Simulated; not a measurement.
# zincblende-structured RaSe

Level of theory: DFT, LDA, scalar-relativistic, no spin polarisation; plane waves to 600 eV with PAW datasets, 6×6×6 k-mesh, Gaussian smearing of 0.05 eV; PAW files: the program's generated set soft_2.

```cif
data_structure
_symmetry_space_group_name_H-M 'F-43m'
_symmetry_Int_Tables_number 216
_cell_length_a 7.3361
_cell_length_b 7.3361
_cell_length_c 7.3361
_cell_angle_alpha 90.000
_cell_angle_beta 90.000
_cell_angle_gamma 90.000
_cell_volume 394.82
loop_
_atom_site_label
_atom_site_type_symbol
_atom_site_symmetry_multiplicity
_atom_site_Wyckoff_symbol
_atom_site_fract_x
_atom_site_fract_y
_atom_site_fract_z
_atom_site_occupancy
Ra1 Ra 4 a 0.00000 0.00000 0.00000 1
Se1 Se 4 d 0.25000 0.25000 0.75000 1
```

This is a trial structure: the heavier alkaline earths' oxides and chalcogenides take the rock-salt structure.

The cell above was scaled in volume, its shape and atoms being fixed by the lattice's symmetry. Energies are counted from the cell above.

Cell and atoms are those of this level's equilibrium.

| V (Å³/atom) | ΔE (meV/atom) | P (GPa) | gap on the mesh (eV) |
| --- | --- | --- | --- |
| 47.38 | 6.8 | 1.14 | 1.76 |
| 48.37 | ? | ? | ? |
| 49.35 | 0.0 | 0.00 | 1.74 |
| 50.34 | 1.5 | -0.49 | 1.73 |
| 51.33 | 5.9 | -0.93 | 1.72 |

(1) Fill in the withheld row.

(2) What do the points give for the equilibrium volume, the bulk modulus and its pressure derivative (third-order Birch–Murnaghan)?

Answers:

(1) ΔE (meV/atom): 1.6, P (GPa): 0.54, gap on the mesh (eV): 1.75.

(2) V0 = 49.35 Å³/atom, B0 = 26 GPa, B0′ = 4.1.

B0·V0 = 25.8 GPa × 49.35 Å³ = 7.94 eV/atom sets the scale: near the minimum ΔE ≈ ½ B0 V0 x², with x = V/V0 − 1, and a pressure of 0.26 GPa squeezes the volume by about 1 %. At the ends of the curve: x = −4.0 % predicts 6.3 meV/atom and the run gives 6.8; x = +4.0 % predicts 6.4 meV/atom and the run gives 5.9. Compression costs more and expansion less than the parabola says, since the crystal stiffens as it shrinks; B0′ measures that.

Kohn–Sham gaps of semilocal functionals lie under measured ones, often by a third or more. No spin–orbit coupling, a notable omission for heavy elements.

Time and hardware: 5 of the runs behind this (LDA single point; inputs of 2 atoms) took 3.3 to 19 s of wall time each (median 3.6 s), on 4 threads of Arm Neoverse N1. Launch command: `dft run input.yaml --threads 4 --pin off --max-ram 4096MiB --backend cpu --events-out ev --progress --plain --runs-dir out`. The hosts were shared, and the program was a development build.
